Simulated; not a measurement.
AlP:
Space group P6₂22 (No. 180); a = b = 3.851 Å, c = 8.689 Å, α = β = 90.00°, γ = 120.00°

```csv
atom,site,symmetry,x,y,z
Al,3d,222,0.5000,0.0000,0.5000
P,3c,222,0.5000,0.0000,0.0000
```

Relaxed at zero pressure with plane-wave PAW PBE.

### Question
The volume is raised by 9 % and shape and atoms relax at that volume. What pressure results, and how do the axes share the change?

### Answer
-6.5 GPa; a 3.2 %, b 3.2 %, c 2.4 %; the energy rises by 37 meV/atom.

### Question
The gap sampled on the k-mesh is 0.95 eV before. And after?

### Answer
1.03 eV.

### The new structure

Space group P6₂22 (No. 180); a = b = 3.9734 Å, c = 8.8948 Å, α = β = 90.00°, γ = 120.00°

```json
[
 {"atom": "Al", "site": "3d", "symmetry": "222", "x": "0.5000", "y": "0.0000", "z": "0.5000"},
 {"atom": "P", "site": "3c", "symmetry": "222", "x": "0.5000", "y": "0.0000", "z": "0.0000"}
]
```

The phase is kept; no other phase was compared at this pressure.

Space group P6_222. The start of the workflow was typed in or built on a structure type; neither database checked (COD, Materials Project) lists it. It is not the phase usual at ambient conditions (space group No. 216). The cell was relaxed with PBE under the symmetry of its start; whether a distortion lowers the energy is not shown.

Potentials: the earlier of the program's two PAW sets.
